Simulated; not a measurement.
The cell whose phonons are given is a generated cell of Ti: the first start was made by placing the elements on the sites of a structure type, and the end was not matched to a known phase here, so it may be hypothetical. Known forms of Ti include space group No. 194.

Phonons of a relaxed structure of Ti by density-functional perturbation theory (low response-accuracy setting, no LO–TO term) at Γ and zone-boundary points with q components 0 or ½ of the primitive reciprocal vectors. Calculation: PBEsol (plane waves to 420 eV, PAW, scalar-relativistic). Γ-centred k-mesh 12×12×20, Fermi–Dirac smearing 0.05 eV. The values are rounded to 5 cm⁻¹; in metals and narrow-gap cells they move by 10 % and more with mesh and smearing.

```
CELL_PARAMETERS angstrom
      4.68547     0.00000     0.00000
     -2.34274     4.05774     0.00000
      0.00000     0.00000     2.37333
ATOMIC_POSITIONS crystal
  Ti 0.33333 0.66667 0.00000
  Ti 0.66667 0.33333 0.00000
```

Space group P6/mmm (No. 191).

| q | wavenumbers (cm⁻¹; i marks imaginary) |
|---|---|
| Γ | 105i, 0 (×3), 225 (×2) |
| M (½, 0, 0) | 90i, 85i, 55i, 50, 185, 235 |
| A (0, 0, ½) | 110 (×2), 230 (×2), 285, 330 |
| L (½, 0, ½) | 75i, 60, 235, 275, 280, 320 |

What do these wavenumbers say about the structure?

It is dynamically unstable: imaginary modes at Γ (105i cm⁻¹), M (½, 0, 0) (90i cm⁻¹), L (½, 0, ½) (75i cm⁻¹).

The atoms are displaced along the most unstable mode at Γ (largest move 0.15 Å) and cell and atoms are relaxed. What results?

The pattern moves Ti by 1.00 (largest amplitude of each element, relative to the largest of all) and lowers the symmetry to P-3m1 (No. 164) in a cell of 2 atoms. On relaxation it does not go back: it reaches P6₃/mmc (No. 194), hcp (Mg type), 1.49 eV/atom below the parent; volume -25.9 %.

```cif
data_Ti2
_chemical_formula_sum 'Ti2'
_space_group_name_H-M_alt 'P63/mmc'
_space_group_IT_number 194
_space_group_name_Hall '-P 6c 2c'
_cell_length_a 2.90043
_cell_length_b 2.90043
_cell_length_c 4.59023
_cell_angle_alpha 90.000
_cell_angle_beta 90.000
_cell_angle_gamma 120.000
loop_
_atom_site_label
_atom_site_type_symbol
_atom_site_symmetry_multiplicity
_atom_site_Wyckoff_symbol
_atom_site_fract_x
_atom_site_fract_y
_atom_site_fract_z
_atom_site_occupancy
Ti1 Ti 2 c 0.33333 0.66667 0.25000 1
```

The atoms are displaced along the most unstable mode at M (½, 0, 0) (largest move 0.15 Å) and cell and atoms are relaxed. What results?

The pattern moves Ti by 1.00 (largest amplitude of each element, relative to the largest of all) and lowers the symmetry to Pbam (No. 55) in a cell of 4 atoms. On relaxation it does not go back: it reaches P6/mmm (No. 191), AFLOW prototype A_hP1_191_a (A_f, as in Sn), 1.13 eV/atom below the parent; volume -25.1 %.

```cif
data_Ti
_chemical_formula_sum 'Ti1'
_space_group_name_H-M_alt 'P6/mmm'
_space_group_IT_number 191
_space_group_name_Hall '-P 6 2'
_cell_length_a 2.68959
_cell_length_b 2.68959
_cell_length_c 2.69766
_cell_angle_alpha 90.000
_cell_angle_beta 90.000
_cell_angle_gamma 120.000
loop_
_atom_site_label
_atom_site_type_symbol
_atom_site_symmetry_multiplicity
_atom_site_Wyckoff_symbol
_atom_site_fract_x
_atom_site_fract_y
_atom_site_fract_z
_atom_site_occupancy
Ti1 Ti 1 a 0.00000 0.00000 0.00000 1
```

No spin polarisation in the result.
